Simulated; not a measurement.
Al5W (space group P6_322)

```xyz
12
Lattice="4.8763 0.0000 0.0000 -2.4381 4.2230 0.0000 0.0000 0.0000 8.8266" Properties=species:S:1:pos:R:3 pbc="T T T"
Al     0.0000     0.0000     6.6199
Al     0.0000     0.0000     2.2066
Al     0.0000     2.8153     6.6199
Al     2.4381     1.4077     2.2066
Al     0.8247     1.4284     0.0000
Al    -0.8247     1.4284     4.4133
Al     3.2270     0.0000     0.0000
Al     1.6135     2.7946     4.4133
Al    -1.6135     2.7946     0.0000
Al     1.6493     0.0000     4.4133
W      0.0000     2.8153     2.2066
W      2.4381     1.4077     6.6199
```

The slice is a (0001) plane (indices of the conventional cell) through the point (0.000, 0.662, 0.000) (fractional), spanned by u = [110] and v = [1 -1 0] in vectors of this cell: u (4.88 Å) and v (8.45 Å, at 90° to u). It covers one period; positions are fractions (u, v).

Calculation: PBEsol (plane waves to 420 eV, PAW, scalar-relativistic). k mesh 9×9×5. These are valence fields of a PAW run, semicore shells included where kept as valence: close to a nucleus they are smooth pseudo fields. Al5W is run without spin polarisation. Al5W was relaxed with its symmetry unable to fall. Spin-orbit coupling is left out, though W is heavy. This structure of Al5W comes from the Materials Project and wasn't matched to a measured cell, so whether it has been observed is unchecked.

Task: Predict the map of the electrostatic potential energy of an electron, from the cell's mean on the slice.

Result: 
```
|xxxxxxxx668866443344778866xxxxxx|
|xxxxxx22776600xxxxxx00556622xxxx|
|xxxx33777722xxxxxxxxxx00666622xx|
|5566889977xxxxxxxxxxxxxx55887766|
|7788999977xxxxxxxxxxxxxx55888877|
|113366887700xxxxxxxxxxxx55775522|
|xxxxxx557744xxxxxxxxxx336644xxxx|
|xxxxxx0066774400xx0044776600xxxx|
|xxxxxxxx558888666677889966xxxxxx|
|xxxxxxxx558877555566889966xxxxxx|
|xxxxxx00666622xxxxxx33666600xxxx|
|xxxxxx556622xxxxxxxxxx226655xxxx|
|1133668866xxxxxxxxxxxxxx66775533|
|6677999966xxxxxxxxxxxxxx55888877|
|3344778866xxxxxxxxxxxxxx66886644|
|xxxx00556622xxxxxxxxxx22776600xx|
|xxxxxx00666622xxxxxx33777722xxxx|
|xxxxxxxx558877665566889977xxxxxx|
|xxxxxxxx558888777788999977xxxxxx|
|xxxxxxxx55775522113366887700xxxx|
|xxxxxx336644xxxxxxxxxx557744xxxx|
|xx0044776600xxxxxxxxxx0066774400|
|6677889966xxxxxxxxxxxxxx55888866|
|5566889966xxxxxxxxxxxxxx55887755|
|xxxx33666600xxxxxxxxxx00666622xx|
|xxxxxx226655xxxxxxxxxx556622xxxx|
|xxxxxxxx667755331133668866xxxxxx|
|xxxxxxxx558888776677999966xxxxxx|
```
Scale: ten equal steps from -1.00 (start of '0') to 7.24 (end of '9'), in the order '0123456789'. Values: electrostatic potential energy of an electron, from the cell's mean, in eV. The map has 16 points along u (two characters each, u = 0 at the left) and 28 along v (v = 0 in the bottom row). Points within 1 Å of a nucleus are blanked (x), as the pseudised field means little there. Values under -1 eV are set to -1. The zero, the cell's mean, hangs on the PAW cores.
